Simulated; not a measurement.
**ZrSb₃, before and after**

Recipe of this trial structure of ZrSb₃: species swapped into a database cell of Ti3Sb (Pm-3n, No. 223), with Sb on the Ti sites and Zr on the Sb sites. The dimensions are guesses.

start.cif

```cif
data_structure
_symmetry_space_group_name_H-M 'P 1'
_symmetry_Int_Tables_number 1
_cell_length_a 5.9487
_cell_length_b 5.9487
_cell_length_c 5.9487
_cell_angle_alpha 90.000
_cell_angle_beta 90.000
_cell_angle_gamma 90.000
_cell_volume 210.50
loop_
_atom_site_label
_atom_site_type_symbol
_atom_site_fract_x
_atom_site_fract_y
_atom_site_fract_z
_atom_site_occupancy
Zr1 Zr 0.50000 0.50000 0.50000 1
Zr2 Zr 0.00000 0.00000 0.00000 1
Sb1 Sb 0.50000 0.25000 0.00000 1
Sb2 Sb 0.50000 0.75000 0.00000 1
Sb3 Sb 0.25000 0.00000 0.50000 1
Sb4 Sb 0.75000 0.00000 0.50000 1
Sb5 Sb 0.00000 0.50000 0.25000 1
Sb6 Sb 0.00000 0.50000 0.75000 1
```

All numbers below come from DFT PBE, scalar-relativistic, plane waves, PAW. Cutoff 420 eV, Gaussian smearing, Γ-centred meshes. In metals the finer mesh still leaves noise of several meV/atom or more. The steps can't lower the symmetry of their start. No spin polarisation in the relaxation; trial moments died out in a coarse test.

end.cif

```cif
data_structure
_symmetry_space_group_name_H-M 'P 1'
_symmetry_Int_Tables_number 1
_cell_length_a 5.8379
_cell_length_b 5.8379
_cell_length_c 5.8379
_cell_angle_alpha 90.000
_cell_angle_beta 90.000
_cell_angle_gamma 90.000
_cell_volume 198.97
loop_
_atom_site_label
_atom_site_type_symbol
_atom_site_fract_x
_atom_site_fract_y
_atom_site_fract_z
_atom_site_occupancy
Zr1 Zr 0.50000 0.50000 0.50000 1
Zr2 Zr 0.00000 0.00000 0.00000 1
Sb1 Sb 0.50000 0.25000 0.00000 1
Sb2 Sb 0.50000 0.75000 0.00000 1
Sb3 Sb 0.25000 0.00000 0.50000 1
Sb4 Sb 0.75000 0.00000 0.50000 1
Sb5 Sb 0.00000 0.50000 0.25000 1
Sb6 Sb 0.00000 0.50000 0.75000 1
```

The symmetry stays Pm-3n (No. 223). The end has the A15 type. The volume per atom shrinks by 5.5 %, from 26.3 to 24.9 Å³. The shortest distance goes from 2.97 Å (Sb–Sb) to 2.92 Å (Sb–Sb).

```yaml
Volume_per_atom: 24.87 Å³
Density: 7.62 g/cm³
Energy_over_the_elements: −0.11 eV/atom
Gap_on_the_6×6×6_mesh_of_the_8-atom_cell: 0 eV (a metal)
```

Formation energies are uncorrected and refer to the elements' standard structures at the same level. Whether it is stable depends on the other phases of the system, which aren't compared here.

The last run used Gaussian smearing of 0.10 eV. These runs have no spin–orbit coupling, which can matter for Sb. Symmetry constrained the relaxation, so the result can be a saddle point. In all, the 2 runs took 2 min on 1 thread of Arm Neoverse V1 (shared host).
